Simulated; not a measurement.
## SnO2 with an O vacancy: gradients before and after relaxing the atoms

Start: a supercell of SnO2 (rutile type, P4_2/mnm) built from a computed structure from the Materials Project (it need not be an observed phase), with all atoms left at the host's positions.

```cif
data_structure
_symmetry_space_group_name_H-M 'P 1'
_symmetry_Int_Tables_number 1
_cell_length_a 6.7385
_cell_length_b 6.7385
_cell_length_c 9.6225
_cell_angle_alpha 90.000
_cell_angle_beta 90.000
_cell_angle_gamma 90.000
_cell_volume 436.93
loop_
_atom_site_label
_atom_site_type_symbol
_atom_site_fract_x
_atom_site_fract_y
_atom_site_fract_z
_atom_site_occupancy
Sn1 Sn 0.50000 0.00000 0.16667 1
Sn2 Sn 0.50000 0.00000 0.50000 1
Sn3 Sn 0.50000 0.00000 0.83333 1
Sn4 Sn 0.00000 0.50000 0.16667 1
Sn5 Sn 0.00000 0.50000 0.50000 1
Sn6 Sn 0.00000 0.50000 0.83333 1
Sn7 Sn 0.00000 0.00000 0.00000 1
Sn8 Sn 0.00000 0.00000 0.33333 1
Sn9 Sn 0.00000 0.00000 0.66667 1
Sn10 Sn 0.50000 0.50000 0.00000 1
Sn11 Sn 0.50000 0.50000 0.33333 1
Sn12 Sn 0.50000 0.50000 0.66667 1
O13 O 0.50000 0.30597 0.50000 1
O14 O 0.50000 0.30597 0.83333 1
O15 O 0.00000 0.80597 0.16667 1
O16 O 0.00000 0.80597 0.50000 1
O17 O 0.00000 0.80597 0.83333 1
O18 O 0.50000 0.69403 0.16667 1
O19 O 0.50000 0.69403 0.50000 1
O20 O 0.50000 0.69403 0.83333 1
O21 O 0.00000 0.19403 0.16667 1
O22 O 0.00000 0.19403 0.50000 1
O23 O 0.00000 0.19403 0.83333 1
O24 O 0.30597 0.00000 0.00000 1
O25 O 0.30597 0.00000 0.33333 1
O26 O 0.30597 0.00000 0.66667 1
O27 O 0.80597 0.50000 0.00000 1
O28 O 0.80597 0.50000 0.33333 1
O29 O 0.80597 0.50000 0.66667 1
O30 O 0.69403 0.00000 0.00000 1
O31 O 0.69403 0.00000 0.33333 1
O32 O 0.69403 0.00000 0.66667 1
O33 O 0.19403 0.50000 0.00000 1
O34 O 0.19403 0.50000 0.33333 1
O35 O 0.19403 0.50000 0.66667 1
```

Sites (sets of like atoms) are named by element and the number of their first atom in this list.

All values are calculated (DFT, PBE, plane waves and PAW, scalar-relativistic, collinear spin, 420 eV cutoff, Γ-centred 3×3×2 k-points, Fermi–Dirac smearing 0.01 eV, cell charge +1), not measured. Start moments as typed (μB): 0.5 0 0 0 0 0 0 0 0 0.5 0.5 0 0 0 0 0 0 0 0 0 0 0 0 0 0 0 0 0 0 0 0 0 0 0 0 by atom.

The largest force at the start is 1.4 eV/Å. Relaxing the ions at fixed cell moves them by 0.138 Å at most (atom 1, Sn) and 0.056 Å rms.

| site | atom | moved (Å) | first shell before | first shell after | V_zz before (10²¹ V/m²) | η before |
| --- | --- | --- | --- | --- | --- | --- |
| Sn1 | 1 | 0.138 | 5 O at 2.06–2.07 Å | 5 O at 2.04–2.05 Å | 12.14 | 0.84 |
| Sn2 | 2 | 0.034 | 6 O at 2.06–2.07 Å | 6 O at 2.04–2.09 Å | 5.79 | 0.61 |
| Sn4 | 4 | 0.001 | 6 O at 2.06–2.07 Å | 6 O at 2.06–2.07 Å | 5.55 | 0.38 |
| Sn5 | 5 | 0.021 | 6 O at 2.06–2.07 Å | 6 O at 2.06–2.10 Å | 6.14 | 0.32 |
| Sn7 | 7 | 0.016 | 6 O at 2.06–2.07 Å | 6 O at 2.06–2.08 Å | -5.66 | 0.61 |
| Sn10 | 10 | 0.073 | 5 O at 2.06–2.07 Å | 5 O at 2.02–2.05 Å | 10.83 | 0.08 |
| O13 | 13 | 0.037 | 3 Sn at 2.06–2.07 Å | 3 Sn at 2.04–2.07 Å | -11.68 | 0.13 |
| O18 | 18 | 0.112 | 3 Sn at 2.06–2.07 Å | 3 Sn at 2.04–2.05 Å | -12.38 | 0.29 |
| O21 | 21 | 0.004 | 3 Sn at 2.06–2.07 Å | 3 Sn at 2.06 Å | -10.23 | 0.17 |
| O24 | 24 | 0.088 | 3 Sn at 2.06–2.07 Å | 3 Sn at 2.05–2.09 Å | -10.51 | 0.29 |

Task: How do the gradients change?

Result: 

```
site  atom  V_zz after  η after  change of V_zz
 Sn1     1       13.56     0.73           +1.42
 Sn2     2        6.42     0.51           +0.63
 Sn4     4        4.85     0.10           -0.70
 Sn5     5        6.39     0.18           +0.25
 Sn7     7       -6.19     0.25           -0.53
Sn10    10       11.25     0.03           +0.42
 O13    13      -11.33     0.13           +0.35
 O18    18      -12.21     0.16           +0.17
 O21    21      -10.81     0.12           -0.58
 O24    24      -10.12     0.29           +0.39
```

The largest change of V_zz is on Sn1, from 12.14 to 13.56. In per cent, |V_zz| changes by -13 to +12 on Sn, -4 to +6 on O (all sites that start above 2). Where |V_zz| stays above 0.1, η moves most on Sn7, from 0.61 to 0.25. The table leaves out 9 of the 19 sites, with |V_zz| up to 11.30; their tensors move by 0.79 at most along any direction. The statements above cover all sites. The electronic state changes along with the positions (absolute moment from 0.4 to 0.1 μB), so the changes aren't those of geometry alone. The host's own positions weren't relaxed first, so part of the change far from the defect can be the host's relaxation.

The defect repeats with the cell of 35 atoms, so it feels its images: sites between two images don't show the values beside a lone defect, and zeros or small values of η there can come from the images' arrangement. O and Sn carry a gradient in the pure host already, so the values there aren't the defect's effect alone. A uniform background compensates the cell's charge. The defect cell has no gap above 0.1 eV on its mesh, so the values can hang on the smearing and the k-mesh. Without spin–orbit coupling (the program notes it for Sn) the gradients can shift by some per cent, and by up to a factor of two, as the program warns.
Before: The cell keeps the host's lattice, where the PBE pressure is 7 GPa (in a charged cell this depends on the convention for the mean potential). The neighbours have not yet relaxed around the defect (largest force 1.4 eV/Å), so a real crystal will differ.
After: The relaxation keeps the symmetry of the vacancy's site, so distortions that break it, Jahn–Teller ones too, aren't explored. The cell keeps the host's lattice, where the PBE pressure is 8 GPa (in a charged cell this depends on the convention for the mean potential). The run lost most of its start moments on Sn; a state with other moments may lie lower.

Cost: of two timed runs behind this (inputs of 35 atoms), the shorter took 1.7 min of wall time and the longer 4.1 min, on 4 threads of Arm Neoverse V1. Launch command: `dft run input.yaml --threads 4 --pin off --max-ram 8192MiB --backend cpu --events-out ev --progress --plain --runs-dir out`. The machines were shared with other jobs. The program was a development build.
